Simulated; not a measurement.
TiPbO$_{3}$:
```xyz
5
Lattice="3.8423 0.0000 0.0000 0.0000 3.8423 0.0000 0.0000 0.0000 4.4847" Properties=species:S:1:pos:R:3 pbc="T T T"
Ti     1.9211     1.9211     2.1302
Pb     0.0000     0.0000     0.1054
O      1.9211     1.9211     3.8714
O      1.9211     0.0000     1.6689
O      0.0000     1.9211     1.6689
```

Relaxed with r²SCAN. Special points in fractions of this cell's reciprocal vectors: Γ (0.000, 0.000, 0.000); X (0.000, 0.500, 0.000); M (0.500, 0.500, 0.000); Z (0.000, 0.000, 0.500); R (0.000, 0.500, 0.500); A (0.500, 0.500, 0.500).

Question: List the band energies nearest the valence-band maximum at these points for the unnamed program at the r²SCAN level (PAW).

Answer: In eV from the valence-band maximum; about four levels below and three above (degenerate sets whole), none deeper than 8.9 eV; points with the same levels are listed once.

```tsv
k	below	above
Γ	-2.55 -2.31 -1.47 -1.47	2.15 3.82 3.82
X	-2.50 -2.45 -2.38 0.00	3.43 3.50 3.73
M	-3.01 -3.01 -2.53 -2.16 -0.61	3.24 3.65 3.65
Z	-2.38 -1.46 -1.46 -1.03	2.15 3.16 4.17 4.17
R	-2.76 -2.18 -1.40 -0.94	3.31 3.80 4.23
A	-3.75 -1.23 -1.23 -0.63	3.42 3.42 4.02
```

Space group P4mm. Its axis ratio c/a = 1.17 departs by over 6 % from that of the usual cell of this phase: another minimum, or an error of the functional. Symmetry was held in the r²SCAN relaxation; phonons on a q-mesh show no instability. No spin polarisation was allowed. Scalar-relativistic: spin–orbit coupling is off unless named, which matters more the heavier the elements.

Potentials: the later of the program's two PAW sets.
